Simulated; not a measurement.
OsO₄:
```
OsO4
1.0
   -2.14221     2.14221     3.88058
    2.14221    -2.14221     3.88058
    2.14221     2.14221    -3.88058
Os O
1 4
Cartesian
  0.00000   0.00000   3.88058
  0.98300  -0.98300   2.90909
  0.98300   0.98300   4.85206
 -0.98300   0.98300   2.90909
  1.15921   1.15921   0.97149
```

Relaxed with LDA.

**Question.** Give the Bader charges and basin volumes of the independent atoms, the unnamed program at the LDA level (PAW).

**Answer.** 

```tsv
atom	Bader charge (e)	Bader volume (Å³)
Os1	+2.68	12.1
O2	-0.67	14.8
```

Space group I-42m. The workflow started from a Materials Project entry (that database holds measured and hypothetical structures alike); the Crystallography Open Database copy checked does not list it. COD files the formula under space group No. 5. Whether it is the stable phase at ambient conditions was not checked. The cell was relaxed with LDA under the symmetry of its start; its stability against distortions is not shown here. No spin polarisation was allowed. A crystal of weakly bound molecules computed without a dispersion correction: the cell and the soft elastic constants depend strongly on that. Spin–orbit coupling is left out wherever it is not named.

Potentials: the later of the program's two PAW sets.
